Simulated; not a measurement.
The relaxed structure here is a generated cell of ScSi: the first start was made by placing the elements on the sites of a structure type, and the end was not matched to a known phase here, so it may be hypothetical.

The end point of a relaxation of ScSi. Space group C2/m (No. 12). Computed with PBEsol (plane waves to 420 eV, PAW, scalar-relativistic).

```xyz
8
Lattice="5.1242 -1.9972 0.0000 5.1242 1.9972 0.0000 -4.6356 0.0000 6.9076" Properties=species:S:1:pos:R:3 pbc="T T T"
Sc     7.2527     0.0000     2.1049
Sc     1.2886     0.0000     5.5974
Sc     4.3242     0.0000     1.3101
Sc    -1.6399     0.0000     4.8026
Si     4.2525     0.0000     6.4201
Si     0.2861     0.0000     2.8065
Si     1.3603     0.0000     0.4875
Si     5.3267     0.0000     4.1010
```

- Volume per atom: 17.67 Å³
- Band gap: no gap (metallic)
- Density of states at the Fermi level: about 0.45 states/eV/atom (0.05 eV Fermi–Dirac broadening, 13×13×7 k-mesh)
- Shortest distances: Si–Si 2.38 Å; Sc–Si 2.68 Å; Sc–Sc 3.02 Å
- k-mesh: 13×13×7

Band energies at high-symmetry points (eV from the Fermi level; labels of this space group; no spin-orbit coupling), from −5 eV up to 1.6 eV:

```
point                                                                                   energies
-----  -----------------------------------------------------------------------------------------
Γ         -4.12 -3.69 -3.15 -3.14 -1.47 -1.38 -1.18 -0.99 -0.83 -0.80 -0.39 -0.05 0.38 1.16 1.45
C                -4.77 -4.24 -4.05 -2.90 -2.12 -1.98 -1.76 -0.94 -0.81 -0.30 0.24 1.12 1.25 1.42
C2               -4.77 -4.24 -4.05 -2.90 -2.12 -1.98 -1.76 -0.94 -0.81 -0.30 0.24 1.12 1.25 1.42
Y2                -4.33 -4.19 -3.56 -2.03 -2.00 -1.81 -1.35 -1.30 -1.18 0.23 0.50 0.57 0.79 1.51
M2     -4.30 -3.97 -3.62 -1.97 -1.72 -1.31 -1.08 -0.87 -0.52 -0.34 0.29 0.32 0.87 0.88 1.26 1.41
D                -4.34 -4.22 -3.41 -3.04 -2.75 -2.41 -1.63 -1.14 -0.94 -0.48 0.70 1.03 1.12 1.38
D2               -4.34 -4.22 -3.41 -3.04 -2.75 -2.41 -1.63 -1.14 -0.94 -0.48 0.70 1.03 1.12 1.38
A           -4.32 -3.61 -3.49 -2.86 -2.01 -1.81 -1.25 -1.19 -0.98 -0.93 0.45 0.78 0.92 1.27 1.51
```

No spin polarisation in the result.

The run could not lose the symmetry of its start: the end is stationary, and may be a saddle point rather than a minimum.

It was reached from a disturbed copy of a Fd-3m (No. 227) cell (AFLOW prototype AB_cF16_227_a_b (B32, as in NaTl)), against which it lies -0.50 eV/atom.
